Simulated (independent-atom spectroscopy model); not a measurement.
# LuNi: ion backscattering

Material: LuNi, density 10.599 g/cm³ (from a DFT-relaxed cell). Calculated for a thin film: kinematic factor at the mean atomic weight, Rutherford cross section in the laboratory frame with L'Ecuyer screening, area = atoms × cross section. Energy loss, isotope splitting and nuclear resonances are left out, resolution is ideal, and atoms about as light as the ion give no peak.

Conditions: 1 MeV ⁴He ions, scattering angle 120°.

```tsv
energy (keV)	assignment	relative intensity	kinematic factor	cross section (b/sr)
815	Ni	15.8	0.8147	7.12
934	Lu	100.0	0.9337	45.1
```

Task: How do the shares of the listed intensity compare with the atomic fractions?

Result: Lu: 86.3 % of the intensity, 50.0 % of the atoms; Ni: 13.7 % of the intensity, 50.0 % of the atoms. The Rutherford cross section grows roughly as Z².
